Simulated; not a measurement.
**Ti₃C₂ and its competing phases**

The calculation used an electronic-structure code, DFT PBE, scalar-relativistic, plane waves, PAW. All cells share a 420 eV cutoff and Γ-centred k meshes spaced at most about 0.3 Å⁻¹ (about 0.25 or finer for metals, 2π included). No spin polarisation.

Formation energies are uncorrected and refer to the elements' standard structures at the same level.

Temperature and zero-point effects are left out. The reference form of C is held partly by dispersion forces, which this level lacks.

The competitors are the elements and 4 reference phases of this chemical system (from databases or known types: Ti2C, Ti3C2, Ti8C5, TiC), relaxed at the same level; other known phases may be missing.

The candidate was reached from: Fe3Ge2 type (P-6m2).

```
CELL_PARAMETERS angstrom
3.46951 0.00000 0.00000
-1.73475 3.00468 0.00000
0.00000 0.00000 5.91259
ATOMIC_POSITIONS crystal
Ti 0.00000 0.00000 0.69918
Ti 0.00000 0.00000 0.30081
Ti 0.66667 0.33333 0.00000
C 0.66667 0.33333 0.50000
C 0.33333 0.66667 0.00000
```

The lowest competing mixture at this composition:

| phase | space group | source | share of atoms | ΔE_f (eV/atom) |
| --- | --- | --- | --- | --- |
| TiC | Fm-3m (No. 225) | textbook type | 0.1333 | -0.831 |
| Ti8C5 | R-3m (No. 166) | Materials Project | 0.8667 | -0.744 |

Question: What are the hull's energy here, the candidate's formation energy and its margin?

Answer: The hull lies at -0.756 eV/atom, the weighted sum of the last column. The candidate has 0.184 eV/atom, which is 0.94 eV/atom above it. The candidate matches no cell in the subsets of the Crystallography Open Database and the Materials Project at hand. A phase this far over the hull is unlikely to be made.
